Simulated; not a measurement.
## How far is this BaPb3 from the hull?

Level of theory: DFT PBE, scalar-relativistic, plane waves, PAW. All cells share a 420 eV cutoff and Γ-centred k meshes spaced at most about 0.3 Å⁻¹ (about 0.25 or finer for metals, 2π included). No spin polarisation.

Energies over the elements count from the elements' standard structures at the same level, with no fitted energy shifts.

All energies are static (0 K, no zero-point motion). These runs have no spin–orbit coupling, which can matter for Pb.

The competitors are the elements and 4 reference phases of this chemical system (from databases or known types: Ba2Pb, Ba3Pb5, BaPb, BaPb3), relaxed at the same level; other known phases may be missing.

The candidate was reached from: Sb3Au type (P4/mmm).

```cif
data_structure
_symmetry_space_group_name_H-M 'P4/mmm'
_symmetry_Int_Tables_number 123
_cell_length_a 3.4211
_cell_length_b 3.4211
_cell_length_c 13.2574
_cell_angle_alpha 90.000
_cell_angle_beta 90.000
_cell_angle_gamma 90.000
_cell_volume 155.17
loop_
_atom_site_label
_atom_site_type_symbol
_atom_site_symmetry_multiplicity
_atom_site_Wyckoff_symbol
_atom_site_fract_x
_atom_site_fract_y
_atom_site_fract_z
_atom_site_occupancy
Ba1 Ba 1 a 0.00000 0.00000 0.00000 1
Pb1 Pb 2 g 0.00000 0.00000 0.26052 1
Pb2 Pb 1 b 0.00000 0.00000 0.50000 1
```

Task: Where does it stand against these competitors?

Result: Not the lowest form: another structure of the same formula lies lower. Its formation energy is 0.259 eV/atom. The lowest competing phase at this composition is this:

```csv
phase,space group,source,share of atoms,ΔE_f (eV/atom)
BaPb3,R-3m (No. 166),Materials Project,1.0000,-0.385
```

The candidate lies 0.64 eV/atom above this phase. The candidate matches no cell in the subsets of the Crystallography Open Database and the Materials Project at hand. The margin is far too high for a likely synthesis.
